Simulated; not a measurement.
# CsCl-type FrCl

Level of theory: DFT, r²SCAN, scalar-relativistic, no spin polarisation; plane waves to 600 eV with PAW datasets, 6×6×6 k-mesh, Gaussian smearing of 0.05 eV. The datasets are the program's generated set soft_2.

```
Fr Cl
1.0
     4.23093    0.00000    0.00000
     0.00000    4.23093    0.00000
     0.00000    0.00000    4.23093
Fr Cl
1 1
Direct
  0.00000 0.00000 0.00000
  0.50000 0.50000 0.50000
```

The start was a prototype's sites filled with these elements, not a measured cell.

The cell is relaxed to zero pressure at this level.

Elastic constants come from the stress of slightly strained cells with relaxed atoms, in GPa, Voigt order xx, yy, zz, yz, xz, xy in the Cartesian frame of the vectors above.

```
35.6  8.9  8.9  0.0  0.0  0.0
 8.9 35.6  8.9  0.0  0.0  0.0
 8.9  8.9 35.6  0.0  0.0  0.0
 0.0  0.0  0.0  8.6  0.0  0.0
 0.0  0.0  0.0  0.0  8.6  0.0
 0.0  0.0  0.0  0.0  0.0  8.6
```

Question: Work out the Voigt, Reuss and Hill moduli.

Answer: Voigt: K = (C11 + C22 + C33 + 2(C12 + C13 + C23))/9 = 17.8 GPa, G = (C11 + C22 + C33 − C12 − C13 − C23 + 3(C44 + C55 + C66))/15 = 10.5 GPa. Reuss, from the compliances S = C⁻¹: K = 17.8 GPa, G = 10.0 GPa. Hill means: K = 17.8 GPa, G = 10.3 GPa.

Question: And Young's modulus, Poisson's ratio, Pugh's ratio and the anisotropy?

Answer: E = 9KG/(3K + G) = 26 GPa, ν = (3K − 2G)/(6K + 2G) = 0.26, K/G = 1.73 (under the 1.75 that Pugh's rule, made for metals, takes as the line between brittle and ductile), universal anisotropy index 5G_V/G_R + K_V/K_R − 6 = 0.24. The eigenvalues of C are 8.6, 8.6, 8.6, 27, 27, 53 GPa, all positive.

Question: What sound velocities and Debye temperature follow for a polycrystal?

Answer: With a density of 5.667 g/cm³ (mean mass 129.2 u, 37.87 Å³/atom), K = 17.83 and G = 10.28 GPa from the unrounded constants, v_l = √((K + 4G/3)/ρ) = 2360 m/s and v_t = √(G/ρ) = 1350 m/s. The mean [(1/v_l³ + 2/v_t³)/3]^(−1/3) is 1500 m/s, and θ_D = (ħ/k_B)(6π²/V)^(1/3) v_m ≈ 133 K, with V the volume an atom. This is the low-temperature, elastic estimate.

For a cubic crystal three numbers say it all: C11 = 35.6, C12 = 8.9, C44 = 8.6 GPa. K = (C11 + 2C12)/3 = 17.8 GPa. The two shear moduli are C44 and C′ = (C11 − C12)/2 = 13.3 GPa, so Zener's ratio C44/C′ is 0.65: the crystal is stiffest along ⟨100⟩ and softest along ⟨111⟩. The Cauchy pressure C12 − C44 is 0.3 GPa; pair forces would make it zero if every atom sat on a centre of inversion, as here.

The equation of state, an independent route, gives B0 = 17.8 GPa, against 17.8 GPa here.

For elements this heavy, spin–orbit coupling would shift levels and gaps; it isn't included here.

Wall times with 2 atoms in the input, where recorded: r2SCAN single point (6 runs), 12 to 46 s each; r2SCAN elastic-constant run, 80 s. They ran on 2 threads (processor not recorded). Launch command: `dft run input.yaml --threads 2 --pin off --max-ram 2662MiB --backend cpu --events-out ev --progress --plain --runs-dir out`. The times give a sense of scale, and aren't a controlled comparison. The program was a development build.
